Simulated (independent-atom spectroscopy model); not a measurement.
Simulated: angle-resolved photoelectron peak ratio of a uniform film on a substrate, with effective attenuation lengths from TPP-2M inelastic mean free paths (nominal band gaps) corrected for elastic scattering by the single-scattering albedo, Dirac-Hartree-Slater cross sections, magic-angle geometry in the dipole approximation. Angles are from the surface normal. Film WSe₂ (8.96 g/cm³) on GaN (6.15 g/cm³), photon energy 1486.7 eV, peaks W 4d5/2 (film) and Ga 2p3/2 (substrate).

Attenuation lengths: 1.73 nm for the film peak in the film, 0.710 nm for the substrate peak in the film and 0.707 nm in the substrate.

Question: The model is R = R∞·[1 − exp(−d/(L_f cos θ))]/exp(−d/(L_s cos θ)), with L_f and L_s the lengths of the film and substrate peaks in the film, and R∞ = 0.3953 the ratio of the two bulk signals. How thick is the film?

```
emission angle (°)  film/substrate ratio
                 0                  40.8
                10                  44.2
                20                  56.6
                30                  89.3
                40                   189
```

Answer: d = 3.4 nm. At normal emission 1 − exp(−d/L_f) = 0.860 and exp(−d/L_s) = 0.00832, which gives R ≈ 40.8.
